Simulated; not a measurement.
A generator proposed this cell of Si₃N₄.

```
CELL_PARAMETERS angstrom
4.92203 0.00000 0.00000
0.00000 4.92203 0.00000
0.00000 0.00000 4.92203
ATOMIC_POSITIONS crystal
Si 0.25000 0.00000 0.50000
Si 0.50000 0.75000 0.00000
Si 0.75000 0.00000 0.50000
Si 0.50000 0.25000 0.00000
Si 0.00000 0.50000 0.75000
Si 0.00000 0.50000 0.25000
N 0.25000 0.25000 0.25000
N 0.25000 0.75000 0.75000
N 0.75000 0.75000 0.25000
N 0.75000 0.25000 0.75000
N 0.75000 0.75000 0.75000
N 0.75000 0.25000 0.25000
N 0.25000 0.25000 0.75000
N 0.25000 0.75000 0.25000
```

The calculation used DFT PBE, scalar-relativistic, plane waves, PAW. Settings: cutoff 420 eV, Γ-centred mesh 4×4×4 on the computed 14-atom cell, Gaussian smearing of 0.10 eV; no spin polarisation.

Formation energies are uncorrected and refer to the elements' standard structures at the same level (N₂ as a molecule).

Question: What does a single point on this coarse mesh give?

Answer: The pressure is 50.6 GPa (it wants to expand), the largest force is 0.00 eV/Å (symmetry fixes the atoms), and the energy is +0.49 eV/atom against the elements. The shortest distance is 1.74 Å.

Question: Is it a good guess?

Answer: A rough one: relaxing gains about 0.21 eV/atom (the start's value is from the coarse mesh, so the gain is rough) in 10 ionic steps and ends at +0.28 eV/atom on the finer mesh. The symmetry stays Pm-3n (No. 223). The volume per atom grows by 17.9 %, from 8.5 to 10.0 Å³. The shortest distance goes from 1.74 Å (Si–N) to 1.84 Å (Si–N). Conventional cell: a = 5.200 Å. Around Si lie 4 N at 1.84 Å; N is surrounded by 3 Si at 1.84 Å.

The last run used an 8×8×8 mesh for its 14-atom cell and Gaussian smearing of 0.10 eV. The relaxation can't lower the symmetry of the start, and the grade says only how near the guess is to its own end. Symmetry constrained the relaxation, so the result can be a saddle point.

Wall times with 14 atoms in the input, where recorded: PBE single point (3 runs), 3.4 to 17 s each; PBE cell relaxation (2 runs), 30 to 48 s each. They ran on one thread of Intel Xeon Platinum 8259CL (Skylake/Cascade Lake). Launch command: `dft run input.yaml --threads 1 --pin off --max-ram 2560MiB --backend cpu --events-out ev --progress --plain --runs-dir out`. The times give a sense of scale, and aren't a controlled comparison. The hosts were shared, and the program was a development build.
